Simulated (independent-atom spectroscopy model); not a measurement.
# ThB₁₂: electron-excited X-ray lines

Material: ThB₁₂, density 5.473 g/cm³ (from a DFT-relaxed cell). Calculated thin-foil intensities (RBEB ionisation, xraylib yields and rates) for an ideal detector. Only a fixed set of main lines is modelled (Kα, Kβ; from Sc Lℓ, Lη, Lα, Lβ1-4,6,15, Lγ1-3; from Gd Mα and Mβ, which are rough), and Siegbahn partners within 80 eV are merged at their weighted mean. Lines under 0.5 % are left out.

Input settings:

```yaml
task: "edx"
elements: ["Th", "B"]
counts: [1, 12]
density: 5.473   # g/cm^3
beam_energy: 300.0   # keV
range_end: 40   # keV
```

Conditions: 300 keV beam, spectrum up to 40 keV.

```tsv
energy (keV)	assignment	relative intensity
0.183	B Kα1,2	100.0
2.996	Th Mα1,2	52.8
3.147	Th Mβ	30.9
11.118	Th Lℓ	1.6
12.809	Th Lα2	2.8
12.968	Th Lα1	24.7
15.619	Th Lβ2,15	5.7
15.641	Th Lβ4	1.2
16.202	Th Lβ1	8.9
16.426	Th Lβ3	1.1
18.980	Th Lγ1	2.0
```

**Question.** How do the shares of the listed intensity compare with the atomic fractions?

**Answer.** Th: 56.9 % of the intensity, 7.7 % of the atoms; B: 43.1 % of the intensity, 92.3 % of the atoms. Ionisation cross sections and fluorescence yields differ from line to line.
